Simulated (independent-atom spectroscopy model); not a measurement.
Calculated for a thin film: kinematic factor at the mean atomic weight, Rutherford cross section in the laboratory frame with L'Ecuyer screening, area = atoms × cross section. Energy loss, isotope splitting and nuclear resonances are left out, resolution is ideal, and atoms about as light as the ion give no peak. Conditions: 2.3 MeV ⁴He ions, scattering angle 165°.

Problem. Which composition gives this spectrum?

```csv
energy (keV),relative intensity
1852,48.6
1984,50.2
2083,100.0
```

In this model the signal per atom, relative to the largest, is 0.243 for the peak at 1852, 0.502 for the peak at 1984, 1.00 for the peak at 2083.

A. TbGePd
B. TbGe₂Pd
C. TbGePd₂
D. Tb₂Ge₆Pd

Solution. B. Assignments: 1852 Ge, 1984 Pd, 2083 Tb. Intensity over signal per atom gives Ge 48.6/0.243 ≈ 200, Pd 50.2/0.502 ≈ 100, Tb 100.0/1.00 ≈ 100, in the ratio 2 : 1 : 1.
